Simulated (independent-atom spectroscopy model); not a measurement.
Ion backscattering of Mo₃Ir

Material: Mo₃Ir, density 12.733 g/cm³ (from a DFT-relaxed cell). Calculated for a thin film: kinematic factor at the mean atomic weight, Rutherford cross section in the laboratory frame with L'Ecuyer screening, area = atoms × cross section. Energy loss, isotope splitting and nuclear resonances are left out, resolution is ideal, and atoms about as light as the ion give no peak.

Input settings:

```yaml
task: "rbs"
elements: ["Mo", "Ir"]
counts: [3, 1]
density: 12.733   # g/cm^3
ion: "He"
ion_energy: 2.0   # MeV
scattering_angle: 165   # deg
```

Conditions: 2 MeV ⁴He ions, scattering angle 165°.

| energy (keV) | assignment | relative intensity | kinematic factor | cross section (b/sr) |
| --- | --- | --- | --- | --- |
| 1697 | Mo | 89.8 | 0.8486 | 2.34 |
| 1843 | Ir | 100.0 | 0.9214 | 7.82 |
